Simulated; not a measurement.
Monolayer Ag (flat triangular-type, P6/mmm in the vacuum cell, 1 atoms) under equal strain ε along x and y, atoms relaxed, r²SCAN+D4 in a plane-wave PAW code. Strained cells keep size and symmetry, so buckling is not allowed; words on stability below refer to the unstrained layer.

| ε (%) | tension xx (N/m) |
|---|---|
| -4 | ? |
| -2 | -2.09 |
| 0 | -0.01 |
| 2 | 1.53 |
| 4 | 2.63 |

Task: Fit the shown tensions and predict the withheld one.

Result: A parabola gives σ = -0.02 + 90.8ε + (-612)ε² N/m, whose slope estimates C11 + C12. At ε = -0.04 that is -4.63 N/m. The run itself gave -4.88 N/m.

The layer was typed in or built on a layer type; whether it exists free-standing was not checked. It is flat by the symmetry kept. The r²SCAN+D4 relaxation kept the symmetry of its start; its stability against distortions is not shown here. No spin polarisation was allowed. The pairwise dispersion correction was not fitted to metals.

Potentials: the later of the program's two PAW sets.
